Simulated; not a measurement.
Consider the following.

B2O3:
```cif
data_B6O9
_chemical_formula_sum 'B6 O9'
_space_group_name_H-M_alt 'P 1'
_space_group_IT_number 1
_cell_length_a 4.34806
_cell_length_b 4.34806
_cell_length_c 8.36914
_cell_angle_alpha 90.000
_cell_angle_beta 90.000
_cell_angle_gamma 120.000
loop_
_space_group_symop_operation_xyz
  'x, y, z'
loop_
_atom_site_label
_atom_site_type_symbol
_atom_site_fract_x
_atom_site_fract_y
_atom_site_fract_z
_atom_site_occupancy
B1 B 0.76774 0.60150 0.77479 1
B2 B 0.39850 0.16623 0.10812 1
B3 B 0.83377 0.23226 0.44146 1
B4 B 0.60150 0.76774 0.22521 1
B5 B 0.16623 0.39850 0.89188 1
B6 B 0.23226 0.83377 0.55854 1
O1 O 0.14690 0.54905 0.46028 1
O2 O 0.45095 0.59785 0.79362 1
O3 O 0.40215 0.85310 0.12695 1
O4 O 0.54905 0.14690 0.53972 1
O5 O 0.59785 0.45095 0.20638 1
O6 O 0.85310 0.40215 0.87305 1
O7 O 0.00000 0.84080 0.66667 1
O8 O 0.15920 0.15920 0.00000 1
O9 O 0.84080 0.00000 0.33333 1
```

This is the PBEsol-relaxed structure.

Problem. All from the unnamed program at the PBEsol level (PAW), unless another level is named. Give the electronic dielectric constant ε∞ (DFPT).

Solution. 2.90 (xx = yy), 2.85 (zz).

Problem. Give the Born charges (a third of the trace).

Solution. B +2.48, O -1.66 to -1.64 e.

Problem. Next, the largest static χ(2) component?

Solution. 4.1 pm/V.

Problem. Give the static dielectric constant ε0 (ions relaxed, cell fixed).

Solution. 5.57 (xx = yy), 5.30 (zz).

Space group P3_121. The first step of the workflow began from a Materials Project structure, measured or hypothetical; the Crystallography Open Database files this formula in space group No. 152, but the cells were not matched. Whether it is the stable phase at ambient conditions was not checked. Symmetry was held in the PBEsol relaxation; phonons on a q-mesh show no instability.

Potentials: the earlier of the program's two PAW sets. The files were generated under PBE; for other functionals the program regenerates the frozen cores, and for LDA and PBEsol the local potential too.
